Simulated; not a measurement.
## CmSe (CsCl-type structure)

The computed numbers are results of PBE with spin–orbit coupling (two-component spinors) in a plane-wave PAW code at 420 eV, 10×10×10 k-mesh, Gaussian smearing of 0.05 eV. The datasets are the program's generated set soft_2.

```
Cm Se
1.0
     3.60170    0.00000    0.00000
     0.00000    3.60170    0.00000
     0.00000    0.00000    3.60170
Cm Se
1 1
Direct
  0.00000 0.00000 0.00000
  0.50000 0.50000 0.50000
```

This is a trial structure: such lanthanide and actinide compounds mostly take the rock-salt structure.

Magnetic state: ferromagnetic, site spin moments Cm 5.96 μB, along [001] (Cartesian), which lowers the symmetry.

Cell and atoms are those of this level's equilibrium.

The cell has space group Pm-3m (read at 0.01 Å). In it the stress is 0.00, 0.00, -0.01, 0.00, 0.00, 0.00 GPa and the largest force component 0.000 eV/Å. Each change below starts from this cell, without further relaxation. Stress is in GPa, positive in compression, in the order xx, yy, zz, yz, xz, xy; energies are counted from the cell above and are free energies with the smearing's entropy, which match forces and stress in a metal.

Task: What happens when atom 1 (Cm) is moved by 0.05 Å along y?

Result: The energy changes by 3.2 meV per cell, and the force on it along the shift is -0.129 eV/Å (−F/u = 2.58 eV/Å²). Stress: 0.07, 0.05, 0.06, 0.00, 0.00, 0.00.
| atom | Fx (eV/Å) | Fy | Fz |
| --- | --- | --- | --- |
| Cm1 | 0.000 | -0.129 | 0.000 |
| Se2 | 0.000 | 0.129 | 0.000 |
In a harmonic crystal the energy would rise by −½F·u = ½ × 2.58 × 0.05² eV = 3.2 meV, which matches.

Task: A single strain component, atoms carried along, gave the stress -1.53, -0.28, -0.27, 0.00, 0.00, 0.00. Which component, and about how large?

Result: An engineering strain of 1 % in xx; the energy changes by 2.3 meV per cell.

Without a U the 5f levels of Cm lie too near the Fermi level, so their share of the states there, and what hangs on it, is overstated. Site moments are of spin, integrated over Gaussian weights of 0.5 Å, which gives about a tenth less on f atoms than spheres do. No antiparallel order was tried.

A lower state of the open shells can't be excluded.

Time and hardware: 3 timed runs behind this (inputs of 2 atoms) took 2.2 to 2.7 min of wall time each, on 4 threads (processor not recorded). The program was a development build.
